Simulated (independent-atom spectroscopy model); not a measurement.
# Simulated characterisation of Ba₂ZnBi₂

Density 6.811 g/cm³ (from a cell in the Crystallography Open Database); formula mass 758 g/mol; mass fractions Ba 36.2 %, Zn 8.6 %, Bi 55.1 %.

**Ion backscattering.** Calculated for a thin film: kinematic factor at the mean atomic weight, Rutherford cross section in the laboratory frame with L'Ecuyer screening, area = atoms × cross section. Energy loss, isotope splitting and nuclear resonances are left out, resolution is ideal, and atoms about as light as the ion give no peak.

Conditions: 3 MeV ⁷Li ions, scattering angle 120°.

```
energy (keV)  assignment  relative intensity  kinematic factor  cross section (b/sr)
        2171          Zn                 6.5            0.7237                  2.04
        2573          Ba                45.8            0.8578                  7.12
        2712          Bi               100.0            0.9041                  15.6
```

**Neutron scattering length density.** Calculated from tabulated bound coherent scattering lengths (real part) and cross sections, with absorption scaled as 1/v; nuclear scattering only.

Wavelength 1.54 Å.

- Scattering length density: 1.78 × 10⁻⁶ Å⁻²
- Critical q: 0.00946 Å⁻¹
- Absorption coefficient: 0.0157 cm⁻¹
- Incoherent coefficient: 0.00213 cm⁻¹
- N × coherent cross section (no crystal structure): 0.156 cm⁻¹
- 1/e length, absorption and incoherent: 562 mm
- X-ray scattering length density at Cu Kα (rₑNΣf₁, Henke): 45.3 × 10⁻⁶ Å⁻²
